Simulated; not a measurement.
BaCu2S2:
```
BaCu2S2
1.0
   -1.94400     1.94400     6.32064
    1.94400    -1.94400     6.32064
    1.94400     1.94400    -6.32064
Ba Cu S
1 2 2
Direct
  0.00000   0.00000   0.00000
  0.75000   0.25000   0.50000
  0.25000   0.75000   0.50000
  0.64016   0.64016   0.00000
  0.35984   0.35984   0.00000
```

Relaxed with r²SCAN.

Question: Give charges and volumes of the independent atoms from Bader basins, r²SCAN (plane waves, PAW).

Answer: 

```json
[
 {"atom": "Ba1", "Bader charge (e)": "+1.42", "Bader volume (Å³)": "24.9"},
 {"atom": "Cu2", "Bader charge (e)": "+0.45", "Bader volume (Å³)": "12.5"},
 {"atom": "S4", "Bader charge (e)": "-1.16", "Bader volume (Å³)": "22.8"}
]
```

Space group I4/mmm. The first step of the workflow began from a Materials Project structure, measured or hypothetical; the Crystallography Open Database copy checked does not list it. COD files the formula under space group No. 33, 62, so this cell is another polymorph or a model. Its standing as an ambient phase is unchecked. The cell was relaxed with r²SCAN under the symmetry of its start; whether a distortion lowers the energy is not shown. No spin polarisation was allowed. Spin–orbit coupling is left out wherever it is not named.

Potentials: the later of the program's two PAW sets.
